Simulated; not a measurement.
A distorted cell of TiPbO3 (tetragonal-perovskite type, space group P4mm):

```xyz
10
Lattice="7.6781 0.0000 0.0000 0.0000 3.8391 0.0000 0.0000 0.0000 4.7815" Properties=species:S:1:pos:R:3 pbc="T T T"
Ti     1.9195     1.9195     2.3064
Ti     5.7586     1.9195     2.2941
Pb     0.0008     0.0000     0.1916
Pb     3.8383     0.0000     0.1916
O      1.9195     1.9195     4.0323
O      5.7586     1.9195     4.0481
O      1.9195     0.0000     1.7644
O      5.7586     0.0000     1.7733
O     -0.0300     1.9195     1.7689
O      3.8691     1.9195     1.7689
```

These are PBE (plane waves to 420 eV, PAW, scalar-relativistic) values and carry that method's errors. k mesh 5×9×7 (Γ-centred), Fermi-Dirac smearing 0.05 eV. Compression counts positive. Spin-orbit coupling is left out, though Pb is heavy. TiPbO3 is run without spin polarisation. TiPbO3 was relaxed with its symmetry unable to fall.

**Question.** Predict the force on every atom, in eV/Å.

**Answer.** 
```
atom      Fx     Fy      Fz
----  ------  -----  ------
Ti1    0.000  0.000  -0.402
Ti2    0.000  0.000   0.405
Pb3   -0.214  0.000  -0.001
Pb4    0.214  0.000  -0.001
O5     0.000  0.000   0.190
O6     0.000  0.000  -0.158
O7     0.000  0.000   0.098
O8     0.000  0.000  -0.099
O9     0.660  0.000  -0.016
O10   -0.660  0.000  -0.016
```

(A displaced cell: forces are minus the slopes of the energy, force constants its curvatures, and phonons follow from these.)
